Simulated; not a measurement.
EuCuBi:
```cif
data_Bi2Cu2Eu2
_chemical_formula_sum 'Eu2 Cu2 Bi2'
_space_group_name_H-M_alt 'P 1'
_space_group_IT_number 1
_cell_length_a 4.60068
_cell_length_b 4.60068
_cell_length_c 8.58672
_cell_angle_alpha 90.000
_cell_angle_beta 90.000
_cell_angle_gamma 120.000
loop_
_space_group_symop_operation_xyz
  'x, y, z'
loop_
_atom_site_label
_atom_site_type_symbol
_atom_site_fract_x
_atom_site_fract_y
_atom_site_fract_z
_atom_site_occupancy
Eu1 Eu 0.00000 0.00000 0.50000 1
Eu2 Eu 0.00000 0.00000 0.00000 1
Cu1 Cu 0.33333 0.66667 0.75000 1
Cu2 Cu 0.66667 0.33333 0.25000 1
Bi1 Bi 0.66667 0.33333 0.75000 1
Bi2 Bi 0.33333 0.66667 0.25000 1
```
The run started spin-polarised and ended ferromagnetic.

Relaxed with r²SCAN.

Problem. Tabulate the valence density and the electron localisation function along the shortest Cu–Bi contact (2.66 Å), plane-wave PAW r²SCAN.

Solution. 

| distance from Cu (Å) | density (e/Å³) | ELF |
|---|---|---|
| 0.27 | 35.68 | 0.77 |
| 0.40 | 16.52 | 0.53 |
| 0.53 | 6.55 | 0.31 |
| 0.66 | 2.54 | 0.21 |
| 0.80 | 1.05 | 0.17 |
| 0.93 | 0.51 | 0.15 |
| 1.06 | 0.37 | 0.19 |
| 1.20 | 0.34 | 0.31 |
| 1.33 | 0.37 | 0.42 |
| 1.46 | 0.46 | 0.43 |
| 1.59 | 0.61 | 0.41 |
| 1.73 | 0.92 | 0.41 |
| 1.86 | 1.74 | 0.39 |
| 1.99 | 3.09 | 0.30 |
| 2.12 | 4.57 | 0.17 |
| 2.26 | 5.90 | 0.08 |
| 2.39 | 7.03 | 0.06 |

The density is the valence pseudo-density with augmentation charge, so density and ELF within about 1 Å of a nucleus are not all-electron values.

Space group P6_3/mmc. The first step of the workflow began from a Materials Project structure, measured or hypothetical; the Crystallography Open Database copy checked does not list it. With Cu and Bi taken as one species the cell has the higher symmetry P6/mmm, so it may be an ordered model of a mixed-site phase. Its standing as an ambient phase is unchecked. Symmetry was held in the r²SCAN relaxation; whether a distortion lowers the energy is not shown. The final state is ferromagnetic, chosen from 2 collinear starts compared on coarse meshes (ties went to the first, and starts can fall back to one state), not a proven ground state. The 4f shell is in the valence, and the state reached may lie above the lowest one. Other orbital occupations within this spin state were not tried. No Hubbard U is applied. Spin–orbit coupling is left out wherever it is not named.

Potentials: the later of the program's two PAW sets.
